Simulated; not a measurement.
A starting guess for TePb:

```yaml
crystal:
  lattice:
    - [4.18302, 0.00000, 0.00000]
    - [-2.09151, 3.62260, 0.00000]
    - [0.00000, 0.00000, 4.08242]
  atoms:
    - { symbol: Pb, position: [0.00000, 0.00000, 0.00000] }
    - { symbol: Te, position: [0.66667, 0.33333, 0.50000] }
```

### Question
What pressure does DFT-PBE with PAW potentials find here?

### Answer
6.9 GPa.

### Question
Cell and atoms are relaxed under the start's symmetry. What changes?

### Answer
The volume grows by 15.8 % and the energy changes by -95 meV/atom; space group P-6m2. Structure at the end of this first relaxation, on a coarse k-mesh:
```yaml
crystal:
  lattice:
    - [4.44145, 0.00000, 0.00000]
    - [-2.22073, 3.84641, 0.00000]
    - [0.00000, 0.00000, 4.19288]
  atoms:
    - { symbol: Pb, position: [0.00000, 0.00000, 0.00000] }
    - { symbol: Te, position: [0.66667, 0.33333, 0.50000] }
```

A made-up cell: these elements were put on the sites of a structure type; neither database checked (COD, Materials Project) lists it. It is not the phase usual at ambient conditions (space group No. 225). The PBE relaxation kept the symmetry of its start; its stability against distortions is not shown here. Scalar-relativistic: spin–orbit coupling is off unless named, which matters more the heavier the elements.

Potentials: the later of the program's two PAW sets.
